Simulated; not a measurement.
TiS2 (CdI2 type)

```xyz
3
Lattice="3.4100 0.0000 0.0000 -1.7050 2.9531 0.0000 0.0000 0.0000 5.7407" Properties=species:S:1:pos:R:3 pbc="T T T"
Ti     0.0000     0.0000     0.0000
S      0.0000     1.9688     1.4060
S      1.7050     0.9844     4.3347
```

The slice is a (1 -1 0 0) plane (indices of the conventional cell) through the point (0.000, 0.000, 0.000) (fractional), spanned by u = [110] and v = [001] in vectors of this cell: u (3.41 Å) and v (5.74 Å, at 90° to u). It covers one period; positions are fractions (u, v).

Level of theory: r2SCAN+rVV10 (plane waves to 500 eV, PAW, scalar-relativistic). k mesh 16×16×8. Near the nuclei the fields are pseudised (PAW); where an atom keeps semicore shells as valence, they peak there. TiS2 is run without spin polarisation. TiS2 was relaxed with its symmetry unable to fall.

Q: Predict the map of the density of the highest valence band (whole band, smooth part) on the slice.

A: 
```
v \ u   0.00   0.14   0.29   0.43   0.57   0.71   0.86
-----  -----  -----  -----  -----  -----  -----  -----
0.88   0.009  0.014  0.025  0.034  0.034  0.025  0.014
0.75   0.009  0.014  0.030  0.048  0.048  0.030  0.014
0.62   0.002  0.005  0.015  0.032  0.032  0.015  0.005
0.50   0.000  0.002  0.005  0.010  0.010  0.005  0.002
0.38   0.002  0.005  0.015  0.032  0.032  0.015  0.005
0.25   0.009  0.014  0.030  0.048  0.048  0.030  0.014
0.12   0.009  0.014  0.025  0.034  0.034  0.025  0.014
0.00   0.001  0.022  0.015  0.013  0.013  0.015  0.022
```

Values: density of the highest valence band (whole band, smooth part) in e/Å³.
